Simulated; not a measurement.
An input:

Input:
```yaml
crystal:
  lattice:
    - [-1.6559847002, 1.6559847002, 1.6559847002]
    - [1.6559847002, -1.6559847002, 1.6559847002]
    - [1.6559847002, 1.6559847002, -1.6559847002]
  atoms:
    - { symbol: Nb, position: [0.0, 0.0, 0.0] }
kpoints:
  mp_grid: { grid: [17, 17, 17] }
basis: { xc_grid: 2 }
hamiltonian:
  xc: pbe
  pseudopotentials: { paw: { folder: ./paw }, kind: paw }
scf:
  occupations: { method: gaussian, width: 0.1 }
relax:
  f_tol: 0.01
  max_steps: 60
  cell: { stress_tol: 0.015 }
output: { eigenvalues: true }
```

Question: How many symmetry operations and irreducible k-points will the run report?

Answer: 48 operations, 165 of 4913 k-points.

Question: With a cutoff of 420 eV, how many plane waves at Γ?

Answer: 369.

It took roughly 7 core-seconds on shared server cores.

Space group Im-3m (bcc (W type)). The PBE relaxation kept the symmetry of its start. The run is not spin-polarised.

Potentials: the earlier of the program's two PAW sets.

The program is a plane-wave DFT code.
